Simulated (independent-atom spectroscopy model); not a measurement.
Computed as the mass-weighted sum of elemental attenuation coefficients from the Elam tables. Densities come from database cells, mostly DFT-relaxed, and some compounds are hypothetical. Photon energy 356 keV.

Question: Which material comes closest to a target of 16 for narrow-beam half-value layer (mm)?
A. KV₃Ge₂O₉ (3.727 g/cm³)
B. Gd₆Zn₂₃ (8.052 g/cm³)
C. LiGaMo₂O₈ (3.98 g/cm³)
D. EuGe₂Au₂ (11.013 g/cm³)
E. HoFe₂B₂ (8.449 g/cm³)

Answer: C. The values are EuGe₂Au₂ 2.95; HoFe₂B₂ 5.39; Gd₆Zn₂₃ 6.50; LiGaMo₂O₈ 16.2; KV₃Ge₂O₉ 18.9.
